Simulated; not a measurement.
Hf₂CO₂:
```yaml
crystal:
  lattice:
    - [3.25589, 0.00000, 0.00000]
    - [-1.62795, 2.81968, 0.00000]
    - [0.00000, 0.00000, 35.00000]
  atoms:
    - { symbol: O, position: [0.33333, 0.66667, 0.43438] }
    - { symbol: Hf, position: [0.66667, 0.33333, 0.46069] }
    - { symbol: C, position: [0.00000, 0.00000, 0.50000] }
    - { symbol: Hf, position: [0.33333, 0.66667, 0.53931] }
    - { symbol: O, position: [0.66667, 0.33333, 0.56562] }
```
The layer is periodic in x and y and isolated along z.

Relaxed with r²SCAN+D4.

Q: Tabulate the total density of states from plane-wave PAW r²SCAN+D4.

A: States/eV per cell of 5 atoms, means over 0.25 eV bins, energy of the bin centre from the valence-band maximum.

| E (eV) | total |
|---|---|
| -7.85 | 0.00 |
| -7.60 | 0.00 |
| -7.35 | 0.00 |
| -7.10 | 0.00 |
| -6.85 | 0.00 |
| -6.60 | 0.16 |
| -6.35 | 0.83 |
| -6.10 | 1.43 |
| -5.85 | 4.13 |
| -5.60 | 3.61 |
| -5.35 | 6.14 |
| -5.10 | 3.64 |
| -4.85 | 6.72 |
| -4.60 | 8.73 |
| -4.35 | 5.95 |
| -4.10 | 6.65 |
| -3.85 | 0.00 |
| -3.60 | 0.00 |
| -3.35 | 0.05 |
| -3.10 | 1.55 |
| -2.85 | 2.42 |
| -2.60 | 2.78 |
| -2.35 | 1.70 |
| -2.10 | 1.91 |
| -1.85 | 2.66 |
| -1.60 | 3.77 |
| -1.35 | 3.61 |
| -1.10 | 1.91 |
| -0.85 | 0.67 |
| -0.60 | 0.43 |
| -0.35 | 0.34 |
| -0.10 | 0.19 |
| 0.15 | 0.00 |
| 0.40 | 0.00 |
| 0.65 | 0.00 |
| 0.90 | 0.00 |
| 1.15 | 0.00 |
| 1.40 | 0.83 |
| 1.65 | 1.10 |
| 1.90 | 1.40 |
| 2.15 | 2.04 |
| 2.40 | 1.53 |
| 2.65 | 1.06 |
| 2.90 | 0.61 |
| 3.15 | 0.73 |
| 3.40 | 0.95 |
| 3.65 | 1.60 |
| 3.90 | 4.86 |
| 4.15 | 2.76 |
| 4.40 | 4.69 |
| 4.65 | 5.00 |
| 4.90 | 5.64 |
| 5.15 | 3.51 |

Space group P-3m1 (M2XT2 MXene (fcc sites)-type). The layer was typed in or built on a layer type; whether it exists free-standing was not checked. The r²SCAN+D4 relaxation kept the symmetry of its start; its stability against distortions is not shown here. No spin polarisation was allowed. Scalar-relativistic: spin–orbit coupling is off unless named, which matters more the heavier the elements.

Potentials: the later of the program's two PAW sets.
